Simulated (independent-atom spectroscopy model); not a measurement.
Calculated for a thin film: kinematic factor at the mean atomic weight, Rutherford cross section in the laboratory frame with L'Ecuyer screening, area = atoms × cross section. Energy loss, isotope splitting and nuclear resonances are left out, resolution is ideal, and atoms about as light as the ion give no peak. Conditions: 1 MeV ⁴He ions, scattering angle 160°.

Question: Which composition gives this spectrum?

```
energy (keV)  relative intensity
         371                 5.1
         707                 6.5
         837                42.8
         928               100.0
```

In this model the signal per atom, relative to the largest, is 0.00852 for the peak at 371, 0.0651 for the peak at 707, 0.214 for the peak at 837, 1.00 for the peak at 928.

A. Sr₂Sc₂BiO₆
B. Sr₂ScBiO₆
C. Sr₂Sc₃BiO₆
D. Sr₂Sc₂BiO₇

Answer: B. Assignments: 371 O, 707 Sc, 837 Sr, 928 Bi. Intensity over signal per atom gives O 5.1/0.00852 ≈ 600, Sc 6.5/0.0651 ≈ 100, Sr 42.8/0.214 ≈ 200, Bi 100.0/1.00 ≈ 100, in the ratio 6 : 1 : 2 : 1.
